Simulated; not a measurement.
A starting guess for CuCl:

```yaml
crystal:
  lattice:
    - [0.00000, 2.71010, 2.71010]
    - [2.71010, 0.00000, 2.71010]
    - [2.71010, 2.71010, 0.00000]
  atoms:
    - { symbol: Cu, position: [0.00000, 0.00000, 0.00000] }
    - { symbol: Cl, position: [0.75000, 0.75000, 0.75000] }
```

### Question
What pressure does plane-wave PAW PBEsol find here?

### Answer
-3.8 GPa.

### Question
Cell and atoms are relaxed under the start's symmetry. What changes?

### Answer
The volume shrinks by 7.0 % and the energy changes by -18 meV/atom; space group F-43m. Structure at the end of this first relaxation, on an 8×8×8 k-mesh:
```yaml
crystal:
  lattice:
    - [0.00000, 2.64545, 2.64545]
    - [2.64545, 0.00000, 2.64545]
    - [2.64545, 2.64545, 0.00000]
  atoms:
    - { symbol: Cu, position: [0.00000, 0.00000, 0.00000] }
    - { symbol: Cl, position: [0.75000, 0.75000, 0.75000] }
```

Symmetry was held in the PBEsol relaxation. No spin polarisation was allowed.

Potentials: the later of the program's two PAW sets.
